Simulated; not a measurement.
La:
```
La
1.0
    3.64901     0.00000     0.00000
   -1.82450     3.16013     0.00000
    0.00000     0.00000    11.75737
La
4
Direct
  0.00000   0.00000   0.00000
  0.00000   0.00000   0.50000
  0.33333   0.66667   0.25000
  0.66667   0.33333   0.75000
```

Relaxed with PBEsol. Special points in fractions of this cell's reciprocal vectors: Γ (0.000, 0.000, 0.000); M (0.500, 0.000, 0.000); K (0.333, 0.333, 0.000); A (0.000, 0.000, 0.500); L (0.500, 0.000, 0.500); H (0.333, 0.333, 0.500).

### Question
List the band energies nearest the Fermi level at these points for DFT-PBEsol with PAW potentials.

### Answer
In eV from the Fermi level; about four levels below and three above (degenerate sets whole), none deeper than 8.9 eV; points with the same levels are listed once.

| k | below | above |
|---|---|---|
| Γ | -3.19 -1.91 -1.83 -1.81 | 0.54 0.69 1.25 |
| M | -1.22 -0.80 -0.31 -0.24 | 0.43 1.06 1.19 |
| K | -1.09 -1.09 -0.79 -0.59 -0.59 | 0.15 0.31 0.31 |
| A | -2.68 -2.68 -1.79 -1.79 | 0.73 0.73 1.30 1.30 |
| L | -1.51 -1.51 -1.25 -1.25 | 0.61 0.61 1.33 1.33 |
| H | -0.40 -0.40 0.00 0.00 | 0.07 0.07 0.98 0.98 |

Space group P6_3/mmc (dhcp (α-La type)). Symmetry was held in the PBEsol relaxation. Scalar-relativistic: spin–orbit coupling is off unless named, which matters more the heavier the elements.

Potentials: the earlier of the program's two PAW sets. The files were generated under PBE; for other functionals the program regenerates the frozen cores, and for LDA and PBEsol the local potential too.
